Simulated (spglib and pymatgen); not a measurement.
**ZnSnO$_{3}$ structure problem**

```cif
data_O18Sn6Zn6
_chemical_formula_sum 'Zn6 Sn6 O18'
_space_group_name_H-M_alt 'R-3 :H'
_space_group_IT_number 148
_space_group_name_Hall '-R 3'
_cell_length_a 5.37903
_cell_length_b 5.37903
_cell_length_c 14.29471
_cell_angle_alpha 90.000
_cell_angle_beta 90.000
_cell_angle_gamma 120.000
loop_
_atom_site_label
_atom_site_type_symbol
_atom_site_symmetry_multiplicity
_atom_site_Wyckoff_symbol
_atom_site_fract_x
_atom_site_fract_y
_atom_site_fract_z
_atom_site_occupancy
Zn1 Zn 6 c 0.00000 0.00000 0.36546 1
Sn1 Sn 6 c 0.00000 0.00000 0.14996 1
O1 O 18 f 0.30611 0.00799 0.24814 1
```

Which lines does a powder of this crystal give with Ag Kα radiation (λ = 0.560885 Å)?

Simulated powder pattern, Ag Kα, λ = 0.560885 Å (kinematic, ideal powder, no thermal factors, no anomalous dispersion; the 30 strongest lines at most, above 1 %, up to 2θ = 30°):

```tsv
2θ (°)	d (Å)	I/Imax (%)	hkl
6.75	4.765	14	(0003)
7.26	4.429	6.4	(1 0 -1 1)
8.24	3.903	23	(0 1 -1 2)
11.35	2.835	100	(1 0 -1 4)
11.97	2.690	95	(1 1 -2 0)
13.22	2.437	2.8	(0 1 -1 5)
13.52	2.382	4.4	(0006)
13.75	2.342	21	(2 -1 -1 3)+(1 1 -2 3)
14.55	2.215	2.6	(2 0 -2 2)
16.53	1.951	44	(0 2 -2 4)
17.25	1.870	2.6	(1 0 -1 7)
18.10	1.783	45	(2 -1 -1 6)+(1 1 -2 6)
18.88	1.710	3.4	(3 -2 -1 2)+(1 2 -3 2)
19.35	1.668	10	(0 1 -1 8)
20.46	1.579	44	(3 -1 -2 4)+(2 1 -3 4)
20.81	1.553	37	(3 0 -3 0)
21.90	1.476	4.0	(3 0 -3 3)+(0 3 -3 3)
22.82	1.418	4.7	(2 0 -2 8)
23.67	1.368	8.8	(1 1 -2 9)+(2 -1 -1 9)
23.68	1.367	13	(1 0 -1 10)
24.07	1.345	14	(2 2 -4 0)
24.90	1.301	6.6	(3 0 -3 6)+(0 3 -3 6)
25.03	1.294	3.1	(2 2 -4 3)+(4 -2 -2 3)
25.84	1.254	6.8	(3 -2 -1 8)+(1 2 -3 8)
26.62	1.218	7.8	(0 2 -2 10)
26.69	1.215	16	(1 3 -4 4)+(4 -3 -1 4)
27.71	1.171	11	(2 2 -4 6)+(4 -2 -2 6)
29.26	1.110	3.4	(0 3 -3 9)+(3 0 -3 9)
29.28	1.110	12	(2 1 -3 10)+(3 -1 -2 10)
29.34	1.107	5.2	(4 0 -4 4)
```

Coordinates from mp-14628 of the Materials Project (computed, not measured). Analysis: spglib and pymatgen, 0.01 Å.
